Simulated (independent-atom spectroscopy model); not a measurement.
Li₄Co₃Ni₃Sb₂O₁₆: electron-excited X-ray lines

Material: Li₄Co₃Ni₃Sb₂O₁₆, density 5.281 g/cm³ (from a DFT-relaxed cell). Calculated thin-foil intensities (RBEB ionisation, xraylib yields and rates) for an ideal detector. Only a fixed set of main lines is modelled (Kα, Kβ; from Sc Lℓ, Lη, Lα, Lβ1-4,6,15, Lγ1-3; from Gd Mα and Mβ, which are rough), and Siegbahn partners within 80 eV are merged at their weighted mean. Lines under 0.5 % are left out.

Input settings:

```yaml
task: "edx"
elements: ["Li", "Co", "Ni", "Sb", "O"]
counts: [4, 3, 3, 2, 16]
density: 5.281   # g/cm^3
beam_energy: 100.0   # keV
range_end: 20   # keV
```

Conditions: 100 keV beam, spectrum up to 20 keV.

```tsv
energy (keV)	assignment	relative intensity
0.525	O Kα1,2	100.0
0.678	Co Lℓ	2.6
0.693	Co Lη	0.70
0.743	Ni Lℓ	2.4
0.760	Ni Lη	0.62
0.776	Co Lα1,2	30.0
0.791	Co Lβ1	8.6
0.851	Ni Lα1,2	32.9
0.866	Co Lβ3,4	1.7
0.868	Ni Lβ1	9.0
0.940	Ni Lβ3,4	1.7
3.188	Sb Lℓ	0.90
3.604	Sb Lα1,2	23.8
3.844	Sb Lβ1	10.4
3.915	Sb Lβ3,4	4.0
4.101	Sb Lβ2,15	3.0
4.349	Sb Lγ1	1.3
4.600	Sb Lγ2,3	0.80
6.925	Co Kα1,2	31.8
7.472	Ni Kα1,2	30.8
7.649	Co Kβ1,3	4.3
8.265	Ni Kβ1,3	4.2
```

No peak is listed for Li: its lines are not excited, lie outside the range or fall under the cut.
